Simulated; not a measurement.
The relaxed structure here is a generated cell of SiS2: the first start was made by placing the elements on the sites of a structure type, and the end was not matched to a known phase here, so it may be hypothetical.

A relaxed structure of SiS₂. Method: r2SCAN (plane waves to 500 eV, PAW, scalar-relativistic).

```
CELL_PARAMETERS angstrom
      0.00000     2.95277     2.95277
      2.95277     0.00000     2.95277
      2.95277     2.95277     0.00000
ATOMIC_POSITIONS crystal
  Si 0.00000 0.00000 0.00000
  S  0.25000 0.25000 0.25000
  S  0.75000 0.75000 0.75000
```

Determine the symmetry and give the standard cell with its independent sites.

Space group Fm-3m (No. 225); a = b = c = 5.906 Å, α = β = γ = 90.00°

```tsv
atom	site	symmetry	x	y	z
Si	4a	m-3m	0.0000	0.0000	0.0000
S	8c	-43m	0.2500	0.2500	0.2500
```

This is the fluorite type.

Give the shortest distances between elements (the closest pairs, up to four, under 3.6 Å).

S–Si 2.56 Å; S–S 2.95 Å.

```yaml
volume_per_atom: 17.16 Å³
band_gap: no gap (metallic)
Density of states at the Fermi level: about 0.65 states/eV/atom (0.05 eV Fermi–Dirac broadening, 14×14×14 k-mesh)
```

No spin polarisation in the result.

The run could not lower the symmetry of its start; a shaken copy of this end point relaxes with r2SCAN to C2/m (No. 12), 1.24 eV/atom lower.
